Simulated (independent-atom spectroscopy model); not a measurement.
# Microprobe k-ratios of Hf₂Rh

Material: Hf₂Rh, density 13.196 g/cm³ (from a DFT-relaxed cell). Simulated microprobe data: single-scattering Monte Carlo (8000 tracks, Dirac elastic cross sections, Joy-Luo stopping), k-ratios against notional pure-element standards, absorption on the way out, no fluorescence or Coster-Kronig feeding. H to Be give no line.

Beam 10 keV at normal incidence, take-off angle 40°.

```
 line  mass share (%)  k-ratio  k / mass fraction  escaping fraction  mean depth (nm)
Hf Mα            77.6    0.736               0.95               0.82               72
Rh Lα            22.4    0.214               0.96               0.79               65
```

Run: 0.32 s of CPU time on 1 thread of Intel(R) Xeon(R) Processor @ 2.60GHz (shared host), peak memory 0.87 GiB. The time includes the standards where they had not yet been cached.
